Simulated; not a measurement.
How the vibrations of ZnS change with volume

Level of theory: DFT LDA, scalar-relativistic, plane waves, PAW. Settings: 420 eV plane-wave cutoff, Γ-centred 10×10×10 mesh, fixed occupations. No spin polarisation. Phonons by linear response, acoustic sum rule imposed.

The cell, relaxed at this level:
```xyz
2
Lattice="0.0000 2.6483 2.6483 2.6483 0.0000 2.6483 2.6483 2.6483 0.0000" Properties=species:S:1:pos:R:3 pbc="T T T"
Zn    0.0000    0.0000    0.0000
S     3.9725    3.9725    3.9725
```

Cells at 0.98 and 1.02 times the equilibrium volume were relaxed in shape and atoms as far as symmetry leaves them free; γ = −d ln ν / d ln V, modes matched by rank.

**Question.** Give the optical frequencies at Γ without the LO field (cm⁻¹) at the three volumes and the mode Grüneisen parameters.

**Answer.**
```json
{"0.98 V": "301", "V": "291", "1.02 V": "281", "γ": "1.73", "degeneracy": "3"}
```

**Question.** What pressures hold the two strained cells, and what bulk modulus follows?

**Answer.** 1.83 GPa at 0.98 V and -1.64 GPa at 1.02 V, so B = −dP/d ln V ≈ 87 GPa.

**Question.** How does the gap respond?

**Answer.** It is 2.22, 2.13 and 2.04 eV at 0.98, 1 and 1.02 V: dE_g/d ln V = -4.5 eV.

**Question.** And the dielectric constants (a third of the trace)?

**Answer.** ε∞: 6.18, 6.18, 6.19; ε0: 8.6, 8.8, 9.0, in order of rising volume.

Wall times, where recorded: LDA cell relaxation (2 atoms), 2.6 s on one thread of Intel Xeon Platinum 8488C (Sapphire Rapids); LDA single point (2 runs, 2 atoms), 2.7 s each on one thread of Arm Neoverse V1; LDA phonon run (3 runs), 78 to 81 s each on one thread of Arm Neoverse V1. Each time covers all that its run computed. The hosts were shared with other jobs. The program was a development build.
